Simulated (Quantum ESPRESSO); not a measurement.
```
Li2MgBr4
1.0
    3.87558    -5.47778     0.00000
    3.87558     5.47778     0.00000
    0.00000     0.00000     3.86482
Li Mg Br
2 1 4
Direct
  0.00000   0.50000   0.50000
  0.50000   0.00000   0.50000
  0.00000   0.00000   0.00000
  0.23460   0.23460   0.50000
  0.76540   0.76540   0.50000
  0.75651   0.24349   0.00000
  0.24349   0.75651   0.00000
```
The cell was made here from a computed Materials Project entry: Br4 and its equivalents moved by 0.04 Å along (-1.00, 0.00, 0.00), space group kept. The parent is Li2MgBr4 in Cmmm; whether this form has been observed was not checked. Stability against distortions was not tested.

A lattice sum over point charges, one formal value an element (Li +1, Mg +2, Br -1), with no Sternheimer factor, costs far less than a self-consistent run. Taken along the main axis of each site's self-consistent tensor, it gives:

```json
[
 {"site": "Mg (atom 3)", "V along that axis, point charges (a.u.)": "0.009"},
 {"site": "Br1 (atoms 4, 5)", "V along that axis, point charges (a.u.)": "0.005"},
 {"site": "Br2 (atoms 6, 7)", "V along that axis, point charges (a.u.)": "0.002"}
]
```

Task: How do the values of a PBE PAW density (pw.x of a modified build of Quantum ESPRESSO, JTH datasets) with the all-electron reconstruction of Petrilli and co-workers compare?

Result: 
```json
[
 {"site": "Mg", "Vzz, PAW (a.u.)": "-0.020", "PAW over point charges": "-2.2"},
 {"site": "Br1", "Vzz, PAW (a.u.)": "0.385", "PAW over point charges": "85"},
 {"site": "Br2", "Vzz, PAW (a.u.)": "0.110", "PAW over point charges": "–"}
]
```
Along that axis the sign differs on Mg.  Cores are frozen. Against all-electron runs on small test molecules, this scheme's |Vzz| missed by −5 % on Br. Mg had no test against all-electron runs.
